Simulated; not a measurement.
Zr (space group P6/mmm)

```
CELL_PARAMETERS angstrom
      9.84784     0.00000     0.00000
     -2.46196     4.26424     0.00000
      0.00000     0.00000     3.08116
ATOMIC_POSITIONS crystal
  Zr 0.00000 0.00000 0.50000
  Zr 0.50000 0.00000 0.50000
  Zr 0.16667 0.66667 0.00000
  Zr 0.66667 0.66667 0.00000
  Zr 0.33333 0.33333 0.00000
  Zr 0.83333 0.33333 0.00000
```

The atoms are displaced by Q × the pattern below (from a DFPT mode at M = (0.5, 0.0, 0.0), largest move 1; Q in Å), at fixed cell. (q is in reciprocal vectors of the primitive cell; the cell shown is doubled to hold the pattern.)

```csv
atom,x,y,z
Zr3,0.000,0.000,1.000
Zr4,0.000,0.000,-1.000
Zr5,0.000,0.000,1.000
Zr6,0.000,0.000,-1.000
```

Atoms not listed stay in place.

Computed with LDA (plane waves to 420 eV, PAW, scalar-relativistic). k mesh 11×11×15 (Γ-centred), Fermi-Dirac smearing 0.05 eV. Energies are smeared free energies. With partly filled bands, energies and forces of such displacements shift with the k mesh and the smearing. The relaxation of Zr began in Ibam and ended in this group. This is the ω phase of Zr, known from high pressure; at ambient pressure Zr is hcp (space group No. 194), and bcc (No. 229) when hot. Zr is run without spin polarisation. Zr was relaxed with its symmetry unable to fall. The zero of ΔE is the undisplaced structure. The last digit holds for this mesh only.

```csv
Q (Å),ΔE (meV/cell)
-0.2800,withheld
-0.2333,182.8
-0.1867,116.9
-0.1400,65.5
-0.0933,29.0
-0.0467,7.2
0.0000,0.0
0.0467,7.2
0.0933,29.0
0.1400,65.5
0.1867,116.9
0.2333,182.8
0.2800,withheld
```

Problem. Fit an even polynomial form (powers 2, 4) to the given rows and predict ΔE at Q = -0.2800.

Solution. Least squares on the 11 given rows: ΔE = (3336)·Q² + (426.6)·Q⁴, in meV/cell with Q in Å; root-mean-square residual 0.07 meV/cell. At -0.2800 the fit gives 264.2 meV/cell; the calculation gives 261.9 meV/cell, so the extrapolation is off by 2.3 (+0.9 %). The quadratic term alone would give 261.5 meV/cell.

(For displaced atoms, the force is minus the slope of the energy, and its curvature is a force constant, which sets phonon frequencies.)
